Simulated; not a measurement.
A run. Input:

Input:
```yaml
crystal:
  lattice:
    - [-2.9253092998, 2.9253092998, 1.5888096425]
    - [2.9253092998, -2.9253092998, 1.5888096425]
    - [2.9253092998, 2.9253092998, -1.5888096425]
  atoms:
    - { symbol: Sn, position: [0.75, 0.25, 0.5] }
    - { symbol: Sn, position: [0.0, 0.0, 0.0] }
kpoints:
  mp_grid: { grid: [15, 15, 15] }
basis: { xc_grid: 2 }
hamiltonian:
  xc: pbe
  dispersion: d3bj
  pseudopotentials: { paw: { folder: ./paw }, kind: paw }
scf:
  occupations: { method: gaussian, width: 0.1 }
relax:
  f_tol: 0.01
  max_steps: 60
  cell: { stress_tol: 0.008 }
output: { eigenvalues: true }
```

Output (shortened):

```
Pseudopotential: Sn, paw, valence charge 14
Functional definition: PBE
Crystal: 2 atoms, lattice volume = 54.385 Å³
Basis set: ecut = 420 eV, 1109 PW (Γ), exchange–correlation on 60×60×60 points (8 copies of the dense FFT grid, shifted against one another)
Bands: 18, of which v1, the nominal top of the filled ones, is band 14 counted from 1 (13 counted from 0)
Symmetry: 16 space group operations
Space group: I41/amd (ITA 141), of the structure as read, at distance tolerance 3.8e-5 Å
k-points: 288 of 3375
SCF iter   1: F=—  HF=-12049.268869 eV  |F-HF|=—  |Δ(HF+E_count)|=         —  Δρ=1.39e-2  dr2=9.44e-2  ethr=3.10e-3  ⟨swp⟩=6.0  Hψ=27087  notcnv=0
preconditioner: auto → Kerker (q_TF=auto, 2.443 Å⁻¹)
SCF iter   2: F=—  HF=-12049.259198 eV  |F-HF|=—  |Δ(HF+E_count)|=   9.67e-3  Δρ=9.15e-3  dr2=3.86e-2  ethr=3.37e-4  ⟨swp⟩=1.2  Hψ=7615  notcnv=0  defer=1
SCF iter   3: F=—  HF=-12049.259204 eV  |F-HF|=—  |Δ(HF+E_count)|=   5.96e-6  Δρ=1.24e-3  dr2=5.91e-4  ethr=1.38e-4  ⟨swp⟩=2.1  Hψ=9205  notcnv=0  defer=1
SCF iter   4: F=—  HF=-12049.259390 eV  |F-HF|=—  |Δ(HF+E_count)|=   1.85e-4  Δρ=1.98e-4  dr2=1.47e-5  ethr=2.11e-6  ⟨swp⟩=2.0  Hψ=8188  notcnv=0  defer=1
SCF iter   5: F=—  HF=-12049.259410 eV  |F-HF|=—  |Δ(HF+E_count)|=   2.09e-5  Δρ=8.79e-5  dr2=4.73e-6  ethr=5.26e-8  ⟨swp⟩=2.0  Hψ=9192  notcnv=0  defer=2
SCF iter   6: F=—  HF=-12049.259408 eV  |F-HF|=—  |Δ(HF+E_count)|=   2.73e-6  Δρ=2.25e-5  dr2=4.61e-7  ethr=1.69e-8  ⟨swp⟩=2.0  Hψ=9017  notcnv=0  defer=2
SCF iter   7: F=-12049.259408 eV  HF=-12049.259408 eV  |F-HF|=1.05e-9  |Δ(HF+E_count)|=   9.67e-8  Δρ=3.82e-6  dr2=1.07e-8  ethr=3.57e-10  ⟨swp⟩=6.6  Hψ=24635  notcnv=0
SCF 1 converged in 7 iterations: F = -12049.259408 eV  dr2 = 1.07e-8
relax step   1: F+E_penalty+E_count = -12049.25940766 eV  Δ(F+E_penalty+E_count) = +0.000e0 eV  max|allowed force component| = 6.939e-18 eV/Å  Δτ_max = 0.0000 Å  P = +0.044 GPa  Ω = 54.385 Å³  (7 SCF iters, dr2 threshold 1.00e-7 eV, accepted)
Crystal: 2 atoms, lattice volume = 54.453 Å³
iter 1 solved again at ethr=7.81e-8 eV; its pass at ethr=3.10e-3 eV (dr2=2.19e-5 eV) is discarded
SCF iter   1: F=—  HF=-12049.260607 eV  |F-HF|=—  |Δ(HF+E_count)|=         —  Δρ=2.76e-4  dr2=5.89e-5  ethr=7.81e-8  ⟨swp⟩=3.0  Hψ=35097  notcnv=0
preconditioner: auto → Kerker (q_TF=auto, 2.442 Å⁻¹)
SCF iter   2: F=—  HF=-12049.260610 eV  |F-HF|=—  |Δ(HF+E_count)|=   2.91e-6  Δρ=1.87e-4  dr2=2.77e-5  ethr=7.81e-8  ⟨swp⟩=1.0  Hψ=5184  notcnv=0
SCF iter   3: F=-12049.260603 eV  HF=-12049.260602 eV  |F-HF|=5.06e-8  |Δ(HF+E_count)|=   7.56e-6  Δρ=1.58e-5  dr2=1.33e-7  ethr=3.82e-10  ⟨swp⟩=6.1  Hψ=28581  notcnv=0
SCF 2 converged in 3 iterations: F = -12049.260603 eV  dr2 = 1.33e-7
relax step   2: F+E_penalty+E_count = -12049.26060252 eV  Δ(F+E_penalty+E_count) = -1.195e-3 eV  max|allowed force component| = 1.041e-17 eV/Å  Δτ_max = 0.0000 Å  P = -0.032 GPa  Ω = 54.453 Å³  energy of the carried Pulay correction = -3.882e-6 eV  (3 SCF …
Crystal: 2 atoms, lattice volume = 54.294 Å³
Basis set: ecut = 420 eV, 1069 PW (Γ), exchange–correlation on 60×60×60 points (8 copies of the dense FFT grid, shifted against one another)
iter 1 solved again at ethr=4.62e-8 eV; its pass at ethr=3.10e-3 eV (dr2=1.29e-5 eV) is discarded
SCF iter   1: F=—  HF=-12049.260735 eV  |F-HF|=—  |Δ(HF+E_count)|=         —  Δρ=2.21e-4  dr2=4.04e-5  ethr=4.62e-8  ⟨swp⟩=3.0  Hψ=34880  notcnv=0
preconditioner: auto → Kerker (q_TF=auto, 2.443 Å⁻¹)
SCF iter   2: F=—  HF=-12049.260740 eV  |F-HF|=—  |Δ(HF+E_count)|=   4.67e-6  Δρ=1.51e-4  dr2=1.94e-5  ethr=4.62e-8  ⟨swp⟩=1.0  Hψ=5184  notcnv=0
SCF iter   3: F=—  HF=-12049.260734 eV  |F-HF|=—  |Δ(HF+E_count)|=   5.50e-6  Δρ=1.56e-5  dr2=1.98e-7  ethr=3.49e-8  ⟨swp⟩=2.0  Hψ=6345  notcnv=0
SCF iter   4: F=-12049.260734 eV  HF=-12049.260734 eV  |F-HF|=5.01e-9  |Δ(HF+E_count)|=   6.40e-8  Δρ=5.17e-6  dr2=1.78e-8  ethr=3.16e-10  ⟨swp⟩=5.7  Hψ=22976  notcnv=0
SCF 3 converged in 4 iterations: F = -12049.260734 eV  dr2 = 1.78e-8
relax step   3: F+E_penalty+E_count = -12049.26073415 eV  Δ(F+E_penalty+E_count) = -1.316e-4 eV  max|allowed force component| = 2.082e-17 eV/Å  Δτ_max = 0.0000 Å  P = +0.122 GPa  Ω = 54.294 Å³  energy of the carried Pulay correction = +6.831e-6 eV  (4 SCF …
Crystal: 2 atoms, lattice volume = 54.425 Å³
iter 1 solved again at ethr=1.11e-8 eV; its pass at ethr=3.10e-3 eV (dr2=3.10e-6 eV) is discarded
SCF iter   1: F=—  HF=-12049.260802 eV  |F-HF|=—  |Δ(HF+E_count)|=         —  Δρ=6.92e-5  dr2=3.28e-6  ethr=1.11e-8  ⟨swp⟩=3.0  Hψ=34574  notcnv=0
preconditioner: auto → Kerker (q_TF=auto, 2.442 Å⁻¹)
SCF iter   2: F=—  HF=-12049.260812 eV  |F-HF|=—  |Δ(HF+E_count)|=   1.03e-5  Δρ=4.64e-5  dr2=1.50e-6  ethr=1.11e-8  ⟨swp⟩=1.0  Hψ=5184  notcnv=0
SCF iter   3: F=-12049.260812 eV  HF=-12049.260812 eV  |F-HF|=9.84e-10  |Δ(HF+E_count)|=   2.34e-7  Δρ=5.28e-6  dr2=1.88e-8  ethr=4.90e-10  ⟨swp⟩=4.4  Hψ=23167  notcnv=0
SCF 4 converged in 3 iterations: F = -12049.260812 eV  dr2 = 1.88e-8
relax step   4: F+E_penalty+E_count = -12049.26081186 eV  Δ(F+E_penalty+E_count) = -7.770e-5 eV  max|allowed force component| = 5.204e-18 eV/Å  Δτ_max = 0.0000 Å  P = -0.008 GPa  Ω = 54.425 Å³  energy of the carried Pulay correction = -1.748e-6 eV  (3 SCF …
Crystal: 2 atoms, lattice volume = 54.415 Å³
iter 1 solved again at ethr=2.05e-10 eV; its pass at ethr=3.10e-3 eV (dr2=5.73e-8 eV) is discarded
SCF iter   1: F=—  HF=-12049.260802 eV  |F-HF|=—  |Δ(HF+E_count)|=         —  Δρ=1.17e-5  dr2=1.14e-7  ethr=2.05e-10  ⟨swp⟩=3.0  Hψ=34484  notcnv=0
preconditioner: auto → Kerker (q_TF=auto, 2.442 Å⁻¹)
SCF iter   2: F=—  HF=-12049.260813 eV  |F-HF|=—  |Δ(HF+E_count)|=   1.06e-5  Δρ=8.03e-6  dr2=5.60e-8  ethr=2.05e-10  ⟨swp⟩=1.0  Hψ=5184  notcnv=0
SCF iter   3: F=-12049.260813 eV  HF=-12049.260813 eV  |F-HF|=2.67e-10  |Δ(HF+E_count)|=   1.43e-8  Δρ=8.87e-7  dr2=3.56e-10  ethr=1.79e-12  ⟨swp⟩=4.1  Hψ=22821  notcnv=0
SCF 5 converged in 3 iterations: F = -12049.260813 eV  dr2 = 3.56e-10
relax step   5: F+E_penalty+E_count = -12049.26081311 eV  Δ(F+E_penalty+E_count) = -1.254e-6 eV  max|allowed force component| = 3.469e-18 eV/Å  Δτ_max = 0.0000 Å  P = +0.002 GPa  Ω = 54.415 Å³  energy of the carried Pulay correction = -1.139e-6 eV  (3 SCF …
Crystal: 2 atoms, lattice volume = 54.415 Å³
iter 1 solved again at ethr=3.13e-7 eV; its pass at ethr=3.10e-3 eV (dr2=8.76e-5 eV) is discarded
SCF iter   1: F=—  HF=-12049.260799 eV  |F-HF|=—  |Δ(HF+E_count)|=         —  Δρ=3.48e-5  dr2=1.72e-8  ethr=3.13e-7  ⟨swp⟩=3.4  Hψ=41379  notcnv=0
preconditioner: auto → Kerker (q_TF=auto, 2.442 Å⁻¹)
SCF iter   2: F=—  HF=-12049.260814 eV  |F-HF|=—  |Δ(HF+E_count)|=   1.47e-5  Δρ=1.77e-5  dr2=4.58e-9  ethr=6.13e-11  ⟨swp⟩=2.8  Hψ=11344  notcnv=0
SCF iter   3: F=—  HF=-12049.260815 eV  |F-HF|=—  |Δ(HF+E_count)|=   1.29e-6  Δρ=4.27e-6  dr2=3.58e-10  ethr=1.64e-11  ⟨swp⟩=2.4  Hψ=9287  notcnv=0
SCF iter   4: F=—  HF=-12049.260815 eV  |F-HF|=—  |Δ(HF+E_count)|=   7.83e-8  Δρ=3.35e-7  dr2=4.19e-11  ethr=1.28e-12  ⟨swp⟩=1.0  Hψ=5235  notcnv=0
SCF iter   5: F=—  HF=-12049.260815 eV  |F-HF|=—  |Δ(HF+E_count)|=  3.82e-11  Δρ=9.63e-8  dr2=3.57e-12  ethr=1.50e-13 (applied; sched 1.00e-12)  ⟨swp⟩=2.0  Hψ=9224  notcnv=0
SCF iter   6: F=—  HF=-12049.260815 eV  |F-HF|=—  |Δ(HF+E_count)|=  7.28e-12  Δρ=5.23e-8  dr2=7.22e-13  ethr=1.00e-12  ⟨swp⟩=5.2  Hψ=19564  notcnv=0
SCF iter   7: F=-12049.260815 eV  HF=-12049.260815 eV  |F-HF|=3.64e-12  |Δ(HF+E_count)|=  3.64e-12  Δρ=1.73e-8  dr2=7.28e-14  ethr=1.00e-12  ⟨swp⟩=4.8  Hψ=18871  notcnv=0
SCF 6 converged in 7 iterations: F = -12049.260815 eV  dr2 = 7.28e-14
relax step   6: F+E_penalty+E_count = -12049.26081540 eV  Δ(F+E_penalty+E_count) = -2.292e-6 eV  max|allowed force component| = 1.388e-17 eV/Å  Δτ_max = 0.0000 Å  P = +0.002 GPa  Ω = 54.415 Å³  stress off target by 2.86e-3 GPa  SCF on the basis re-selected at …
basis re-selected at this cell: Δ(F+E_penalty+E_count) = -2.292e-6 eV, ΔP =  0.000 GPa vs the last step
the relaxation is at rest under the 16 symmetry operations that the run kept from its start: a minimum is not shown …
SCF converged after 7 iterations
Free energy (F): -12049.260815 eV
Harris-Foulkes:  -12049.260815 eV  (|F-HF|=3.64e-12)
Internal energy: -12049.256993 eV  (E = F + TS)
E sigma→0 (E₀):  -12049.258904 eV
Entropy (-TS):   -0.003822 eV (-1.911 meV/atom)
Fermi energy:    10.779889 eV
--- Per-component energies (eV) ---
  E_band       = -163.201329
  E_kinetic    = 335.169223
  E_local      = -2021.533718  (includes V_loc(G=0)·N_el)
  E_nonlocal   = 289.811810
  E_hartree    = 1020.093661
  E_xc         = -251.579394
  E_vxc        = -160.297409  (∫ρ·V_xc dr)
  E_paw        = -8738.465220  (= ΣΔE_a)
  E_vpaw       = -646.539131  (= ΣTr[D̂ρ^β])
  E_aug_tail   = 0.000586  (compensation charges beyond the density's cutoff)
  E_ewald      = -2681.976508
  E_disp       = -0.777433  (pairwise vdW)
  E_smearing   = -0.003822  (= −TS)
  E_closure    =  0.000000  (closes the sum)
  Σ components = -12049.260815   (vs F -12049.260815, Δ=0.00e0)
  [band-id]    e_kinetic+e_local+e_nonlocal+2·e_hartree+e_vxc+e_vpaw+e_augmentation_tail = -163.201316   (vs E_band -163.201329, Δ=1.25e-5)
--- Forces (eV/Å), atoms counted from 1 ---
  atom   1  Sn     0.00000000     0.00000000     0.00000000
  atom   2  Sn     0.00000000     0.00000000     0.00000000
  max |Σ_I F_I| component: 1.04e-17 eV/Å
--- Stress (GPa, compression-positive) ---
        0.002856       0.000000       0.000000
        0.000000       0.002856       0.000000
        0.000000       0.000000      -0.000558
  P = ⅓ Tr σ = 0.0017 GPa (0.017 kbar)
--- Band table (eV; the first three rows and the last of 288) ---
  k-point 0: bands = ["-10.8795", "-10.8178", "-10.7646", "-10.7577", "-10.5963", "-10.5963", "-10.5870", "-10.5870", "-10.5085", "-10.4011", "-0.3485", "6.9576", "8.7353", "8.7353", "13.6873", "16.8428", "16.8428", "17.8528"]
  k-point 1: bands = ["-10.8758", "-10.8183", "-10.7666", "-10.7548", "-10.5979", "-10.5946", "-10.5862", "-10.5857", "-10.5106", "-10.4049", "-0.3090", "6.6085", "8.7825", "9.0091", "13.8713", "16.4524", "16.6027", "17.9050"]
  k-point 2: bands = ["-10.8650", "-10.8195", "-10.7722", "-10.7459", "-10.6030", "-10.5900", "-10.5840", "-10.5821", "-10.5168", "-10.4157", "-0.1907", "5.8932", "8.9236", "9.5116", "14.4102", "15.6764", "16.0192", "17.7547"]
  k-point 287: bands = ["-10.8261", "-10.8256", "-10.6354", "-10.6258", "-10.6155", "-10.6127", "-10.5933", "-10.5868", "-10.5827", "-10.5808", "3.0322", "3.1691", "5.9822", "6.1218", "16.1221", "16.1247", "19.6567", "19.8506"]
--- Relaxed structure (5 steps of the walk, 5 accepted, 1 SCFs on fresh bases) ---
  F+E_penalty+E_count = -12049.26081540 eV   max|allowed force component| = 1.388e-17 eV/Å   (the final SCF, on the basis selected at the relaxed cell)
  cell:  # Å, volume = 54.4154 Å³
    - [-2.9393206600042916, 2.9393206600042916, 1.5745910220088335]
    - [2.9393206600042916, -2.9393206600042916, 1.5745910220088335]
    - [2.9393206600042916, 2.9393206600042916, -1.5745910220088335]
  atoms:
    - { symbol: Sn, position: [0.75, 0.25000000000000006, 0.5] }
    - { symbol: Sn, position: [0.0, 0.0, 0.0] }
```

Cost: very roughly 70 core-seconds on shared cores.

Space group I4_1/amd (β-Sn type). Symmetry was held in the PBE+D3(BJ) relaxation. The pairwise dispersion correction was not fitted to metals. Spin–orbit coupling is left out wherever it is not named.

Potentials: the earlier of the program's two PAW sets.

The program is a plane-wave DFT code.
